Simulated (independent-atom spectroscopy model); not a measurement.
Simulated: specular X-ray reflectivity by Parratt recursion with Névot-Croce roughness and Henke factors; no beam divergence or background; θ is the grazing angle of incidence, not 2θ. Photon energy 17479.3 eV (λ = 0.7093 Å).

Task: A film of CeO₂ lies on InP (density 4.81 g/cm³, roughness 0.36 nm). What thickness, density and surface roughness give this curve?

(θ (°), log₁₀ R): (0.070, -0.02), (0.090, -0.02), (0.110, -0.03), (0.130, -0.04), (0.150, -0.09), (0.170, -0.31), (0.190, -1.18), (0.210, -1.29), (0.230, -1.28), (0.250, -1.69), (0.270, -2.23), (0.290, -2.05), (0.310, -1.98), (0.330, -2.19), (0.350, -2.65), (0.370, -2.80), (0.390, -2.57), (0.410, -2.55), (0.430, -2.78), (0.450, -3.20), (0.470, -3.25), (0.490, -3.03), (0.510, -3.00), (0.530, -3.21), (0.550, -3.59), (0.570, -3.67), (0.590, -3.43), (0.610, -3.38), (0.630, -3.54), (0.650, -3.90), (0.670, -4.04), (0.690, -3.81), (0.710, -3.71), (0.730, -3.83), (0.750, -4.14), (0.770, -4.37), (0.790, -4.17), (0.810, -4.03), (0.830, -4.09), (0.850, -4.36), (0.870, -4.65), (0.890, -4.52), (0.910, -4.34), (0.930, -4.34), (0.950, -4.56), (0.970, -4.87), (0.990, -4.86), (1.010, -4.65), (1.030, -4.60), (1.050, -4.75), (1.070, -5.06), (1.090, -5.17), (1.110, -4.96), (1.130, -4.86), (1.150, -4.96), (1.170, -5.22), (1.190, -5.44), (1.210, -5.28), (1.230, -5.14), (1.250, -5.17)

Result: The curve was made with thickness 19 nm, density 7.04 g/cm³ and roughness 0.31 nm. In a fit the fringe spacing fixes the thickness, the fringe contrast, and the critical angle where the film's is the higher one, the density, and the decay at high angle the roughness. Three successive clear minima on this grid, from 0.97° to 1.19°, give λ/(2Δsin θ) ≈ 18 nm without a refraction correction.
